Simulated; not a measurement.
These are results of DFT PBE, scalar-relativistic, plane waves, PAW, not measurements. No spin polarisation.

A search for W5C relaxed 23 candidates briefly (structure types from databases with the species swapped, cells proposed by chemical analogy and random cells on Wyckoff sites, of up to 6 atoms) and refined the best few, then tested the leader with phonons.

Formation energies are uncorrected and refer to the elements' standard structures at the same level.

**Question.** Which structure came out lowest?

**Answer.** Space group I4/mmm (No. 139), tetragonal, a = 3.142 Å, c = 17.658 Å. Around W on a site of symmetry 4mm lie 1 C at 2.06 Å, 4 W at 2.69 Å and 9 W at 3.03–3.18 Å; around W on a site of symmetry 4/mmm lie 4 C at 2.22 Å and 12 W at 3.03–3.14 Å; W on a second site of symmetry 4mm is surrounded by 8 W at 2.69–2.77 Å and 5 W at 3.14–3.18 Å; C has 2 W at 2.06 Å and 4 W at 2.22 Å. It came from a cell proposed by chemical analogy (I4/mmm). The next of the refined candidates lies 34 meV/atom higher. Its energy over the elements is +0.16 eV/atom, and it has no gap on the mesh. Its phonons show no imaginary mode at Γ, the only point computed.

```cif
data_structure
_symmetry_space_group_name_H-M 'I4/mmm'
_symmetry_Int_Tables_number 139
_cell_length_a 3.1418
_cell_length_b 3.1418
_cell_length_c 17.6578
_cell_angle_alpha 90.000
_cell_angle_beta 90.000
_cell_angle_gamma 90.000
_cell_volume 174.29
loop_
_atom_site_label
_atom_site_type_symbol
_atom_site_symmetry_multiplicity
_atom_site_Wyckoff_symbol
_atom_site_fract_x
_atom_site_fract_y
_atom_site_fract_z
_atom_site_occupancy
W1 W 4 e 0.50000 0.50000 0.11677 1
W2 W 2 a 0.00000 0.00000 0.00000 1
W3 W 4 e 0.50000 0.50000 0.29685 1
C1 C 2 b 0.50000 0.50000 0.00000 1
```

It is the lowest found for this formula, but the separate elements lie lower; larger cells weren't tried. These runs have no spin–orbit coupling, which can matter for W. The reference form of C is held partly by dispersion forces, which this level lacks. The runs of the search kept here took about 220 CPU minutes on Arm Neoverse V2, a shared host. Some types were kept out of the candidates beforehand, so the set may lack a known form.
